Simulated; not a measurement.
Ba3SiO, in the lowest of the structures calculated here: Pm-3m (No. 221), cP5, anti-perovskite type; a = 5.2898 Å, b = 5.2898 Å, c = 5.2898 Å, α = 90.00°, β = 90.00°, γ = 90.00°; Ba 3c (0.000, 0.500, 0.500); Si 1a (0.000, 0.000, 0.000); O 1b (0.500, 0.500, 0.500). The numbers are results of PBEsol (plane waves to 420 eV, PAW, scalar-relativistic), not measurements. Element references, the lowest calculated here: Si (Fd-3m), Ba (Im-3m), O (C2/m, ferromagnetic, forced by one molecule a cell; α-O2 is antiferromagnetic); gases are represented by their molecular solids.

Total energies (eV/atom, σ → 0; comparable only within this code, potentials and settings):

```tsv
phase	E (eV/atom)
Ba3SiO (Pm-3m)	-3754.772
Si (Fd-3m)	-621.492
Ba (Im-3m)	-5862.610
O (C2/m)	-558.291
BaO (Fm-3m)	-3213.044
```

Problem. What is the formation energy of this Pm-3m form of Ba3SiO from the elements?

Solution. E_f = -3754.772 − [3 × (-5862.610) + 1 × (-621.492) + 1 × (-558.291)] / 5 = -1.25 eV/atom (-6.2 eV per formula unit).

Static energies, no anion corrections, no zero-point energy. Values are rounded to 0.01 eV/atom. The compounds carry no spin polarisation.
